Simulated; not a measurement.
WC (rock salt), relaxed and computed with several functionals (plane waves, PAW).

```tsv
functional	a (Å)	ΔH_f (eV/atom)	B₀ by P(V) fit (GPa)	K_Hill (GPa)	G_Hill (GPa)	highest Γ mode, no LO–TO term (cm⁻¹)	Θ_D (K)
LDA	4.322	0.20	405	405	187	425	525
PBEsol	?	?	?	?	?	?	?
r²SCAN	4.365	0.31	382	382	180	372	517
```

Question: Complete the blanks.

Answer: 
- PBEsol, a (Å): 4.345
- PBEsol, ΔH_f (eV/atom): 0.21
- PBEsol, B₀ by P(V) fit (GPa): 390
- PBEsol, K_Hill (GPa): 390
- PBEsol, G_Hill (GPa): 181
- PBEsol, highest Γ mode, no LO–TO term (cm⁻¹): 416
- PBEsol, Θ_D (K): 517

Not the usual ambient phase: WC, rock salt. All cells were relaxed under the symmetry of their starts (and spin orders); stability against distortions was not tested throughout. Rows with no word on spin ran without spin polarisation. Scalar-relativistic: spin–orbit coupling is off unless named, which matters more the heavier the elements.

Potentials: the later of the program's two PAW sets.

The program is a plane-wave DFT code.

Formation energies count from the lowest solids of the elements computed at the same level, not from gases.
